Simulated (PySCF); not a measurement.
Data sheet of Se2 (SMILES [Se]=[Se], multiplicity 3)

**Molecular properties.** Dipole moment: 0.00 D (PBE/def2-TZVPD, PySCF) [1]. Dipole moment: 0.00 D (PBE0/def2-TZVPD, PySCF) [1]. Dipole moment: 0.00 D (ωB97X/def2-TZVPD, PySCF) [2]. Mean static polarisability: 57.1 bohr³ (PBE/def2-TZVPD, PySCF) [1]. Mean static polarisability: 56.4 bohr³ (PBE0/def2-TZVPD, PySCF) [1]. Mean static polarisability: 57.7 bohr³ (ωB97X/def2-TZVPD, PySCF) [2].

[1] gas phase, geometry PBE0-D3(BJ)/def2-TZVP. [2] gas phase, geometry B3LYP-D3(BJ)/def2-TZVP.

Read each number with its level of theory.
